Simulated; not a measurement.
BAs (wurtzite, space group No. 186) at seven volumes, the unnamed program at the r²SCAN level (PAW), shape and atoms relaxed at each. One row is withheld.

| V (Å³/atom) | P (GPa) |
|---|---|
| 12.432 | 16.13 |
| 12.841 | ? |
| 13.251 | 4.58 |
| 13.661 | 0.00 |
| 14.071 | -3.93 |
| 14.481 | -7.30 |
| 14.891 | -10.19 |

### Question
Fit the shown pressures and predict the withheld one.

### Answer
Third-order Birch–Murnaghan: P = (3/2)B₀(x^(7/2) − x^(5/2))[1 + (3/4)(B′ − 4)(x − 1)] with x = (V₀/V)^(2/3). Least squares on the six rows gives V₀ = 13.661 Å³/atom, B₀ = 141.0 GPa, B′ = 4.09. At V = 12.841, x = 1.0421 and P = 9.91 GPa. The run itself gave 9.91 GPa.

Space group P6_3mc (wurtzite). The first step of the workflow began from a Materials Project structure, measured or hypothetical; the Crystallography Open Database copy checked does not list it. It is not the phase usual at ambient conditions (space group No. 216). Symmetry was held in the r²SCAN relaxation; its stability against distortions is not shown here.

Potentials: the earlier of the program's two PAW sets. The files were generated under PBE; for other functionals the program regenerates the frozen cores, and for LDA and PBEsol the local potential too.
